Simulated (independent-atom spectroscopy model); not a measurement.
BaSrHfZrO₆: microprobe k-ratios

Material: BaSrHfZrO₆, density 6.692 g/cm³ (from a DFT-relaxed cell). Simulated microprobe data: single-scattering Monte Carlo (8000 tracks, Dirac elastic cross sections, Joy-Luo stopping), k-ratios against notional pure-element standards, absorption on the way out, no fluorescence or Coster-Kronig feeding. H to Be give no line. Absorption of lines under 1 keV comes from tables that are poor there, so their k-ratios are uncertain by tens of per cent; lines near an edge of the matrix are ill-defined too.

Beam 10 keV at normal incidence, take-off angle 52.5°.

| line | mass share (%) | k-ratio | k / mass fraction | escaping fraction | mean depth (nm) |
| --- | --- | --- | --- | --- | --- |
| Ba Lα | 23.3 | 0.202 | 0.87 | 0.96 | 98 |
| Sr Lα | 14.8 | 0.128 | 0.86 | 0.79 | 130 |
| Hf Mα | 30.2 | 0.242 | 0.80 | 0.83 | 130 |
| Zr Lα | 15.4 | 0.132 | 0.85 | 0.79 | 130 |
| O Kα | 16.3 | 0.120 | 0.74 | 0.45 | 150 |

Run: 0.36 s of CPU time on 1 thread of Intel(R) Xeon(R) Processor @ 2.60GHz (shared host), peak memory 0.87 GiB. The time includes the standards where they had not yet been cached.
